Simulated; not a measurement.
# Cohesion in the molecular crystal C4H6N4O2

All numbers below come from DFT PBE+D3(BJ), scalar-relativistic, plane waves, PAW.

Settings: cutoff 420 eV, Γ-centred mesh 4×4×2 on the computed 32-atom cell, Gaussian smearing of 0.02 eV; no spin polarisation.

The relaxed primitive cell holds 2 C4H6N4O2 (symmetry kept; residual pressure -0.01 GPa). Each molecule is also computed alone in a box with 9 Å or more between images, first as cut from the crystal, then relaxed.

```
CELL_PARAMETERS angstrom
3.66643 -3.67952 0.00000
3.66643 3.67952 0.00000
0.00000 0.00000 10.69875
ATOMIC_POSITIONS crystal
H 0.94896 0.61345 0.59843
H 0.05104 0.38655 0.09843
H 0.61345 0.94896 0.40157
H 0.38655 0.05104 0.90157
H 0.05104 0.38655 0.40157
H 0.94896 0.61345 0.90157
H 0.38655 0.05104 0.59843
H 0.61345 0.94896 0.09843
H 0.59315 0.74306 0.75000
H 0.40685 0.25694 0.25000
H 0.74306 0.59315 0.25000
H 0.25694 0.40685 0.75000
C 0.66840 0.54616 0.75000
C 0.33160 0.45384 0.25000
C 0.54616 0.66840 0.25000
C 0.45384 0.33160 0.75000
C 0.70568 0.29432 0.57024
C 0.29432 0.70568 0.07024
C 0.29432 0.70568 0.42976
C 0.70568 0.29432 0.92976
N 0.80876 0.49409 0.63583
N 0.19124 0.50591 0.13583
N 0.49409 0.80876 0.36417
N 0.50591 0.19124 0.86417
N 0.19124 0.50591 0.36417
N 0.80876 0.49409 0.86417
N 0.50591 0.19124 0.63583
N 0.49409 0.80876 0.13583
O 0.78193 0.21807 0.46534
O 0.21807 0.78193 0.96534
O 0.21807 0.78193 0.53466
O 0.78193 0.21807 0.03466
```

Q: How strongly is the crystal bound?

A: -1.961 eV (-189.2 kJ/mol) a molecule against the relaxed free molecules, without zero-point or thermal terms. Free molecules keep the site symmetry that they have in the crystal, and one conformer stands for all of a formula. The molecules are strained by 0.237 eV each in the crystal, which takes 144.3 Å³ a molecule. The gap on the mesh is 4.88 eV in the crystal and 4.71 eV between the free molecule's highest filled and lowest empty level.

The start is a cell measured at 299 K (doi:10.1107/S0108270194006955), with 147.15 Å³ a molecule; a static calculation leaves out thermal expansion, so the difference isn't the functional's error alone.

Cost: 3 runs of about 7.2 core-minutes in all, on Arm Neoverse V1 (shared hosts).